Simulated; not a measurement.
BeI2 in space group Ibam (No. 72; Be on 4a, I on 8j) under volume change, PBE in a plane-wave PAW code, shape and atoms relaxed at each volume.

| V (Å³/atom) | E − E(relaxed) (meV/atom) | P (GPa) | gap on the k-mesh (eV) |
|---|---|---|---|
| 41.252 | 1.4 | 0.13 | 4.17 |
| 42.612 | 0.5 | 0.09 | 4.19 |
| 43.972 | 0.1 | 0.05 | 4.21 |
| 45.331 | 0.0 | 0.00 | 4.23 |
| 46.691 | 0.1 | -0.03 | 4.25 |
| 48.051 | 0.4 | -0.03 | 4.26 |
| 49.411 | 0.7 | -0.03 | 4.28 |

Question: What does a third-order Birch–Murnaghan fit give for V₀, B₀ and B′?

Answer: V₀ = 45.69 Å³/atom, B₀ = 0.8 GPa, B′ = 11.1. These are rough, B′ above all: the energies span only 1.4 meV/atom, and stresses were relaxed only to 0.05 GPa, as large as most pressures in the table. The directly relaxed cell has 45.331 Å³/atom.

Question: How does the gap respond to volume near equilibrium?

Answer: dE_g/d ln V ≈ 0.6 eV: the gap widens on expansion and narrows on compression (for the gap sampled on this mesh). The slope against pressure is left out, since B₀ is too uncertain here.

The workflow started from a Materials Project entry (that database holds measured and hypothetical structures alike); the Crystallography Open Database files this formula in space group No. 72, but the cells were not matched. Its standing as an ambient phase is unchecked. Symmetry was held in the PBE relaxation; its stability against distortions is not shown here. The volume lies over 15 % above that of the usual cell of this phase: another minimum, or an error of the functional. A crystal of weakly bound chains computed without a dispersion correction: the cell and the soft elastic constants depend strongly on that. Spin–orbit coupling is left out wherever it is not named.

Potentials: the later of the program's two PAW sets.
